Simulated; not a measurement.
Ti2Cu:
Space group I4/mmm (No. 139); a = b = 2.8646 Å, c = 10.4692 Å, α = β = γ = 90.00°

```tsv
atom	site	symmetry	x	y	z
Ti	4e	4mm	0.0000	0.0000	0.3387
Cu	2a	4/mmm	0.0000	0.0000	0.0000
```
(The calculation used a cell of 3 atoms; values per cell refer to that cell.)

Relaxed at zero pressure with LDA (plane waves, PAW).

The volume is lowered by 6 % and shape and atoms relax at that volume. What pressure results, and how do the axes share the change?

10.3 GPa; a -2.3 %, b -2.3 %, c -1.6 %; the energy rises by 26 meV/atom.

Give the new structure.


Space group I4/mmm (No. 139); a = b = 2.7998 Å, c = 10.3020 Å, α = β = γ = 90.00°

```tsv
atom	site	symmetry	x	y	z
Ti	4e	4mm	0.0000	0.0000	0.3389
Cu	2a	4/mmm	0.0000	0.0000	0.0000
```

The phase is kept; no other phase was compared at this pressure.

The workflow started from a Materials Project entry (that database holds measured and hypothetical structures alike); the Crystallography Open Database copy checked does not list it. Its standing as an ambient phase is unchecked. Symmetry was held in the LDA relaxation; its stability against distortions is not shown here. No spin polarisation was allowed. Axis ratios of metals converge slowly with the k-mesh, so a and c are less sure than the volume.

Potentials: the later of the program's two PAW sets.
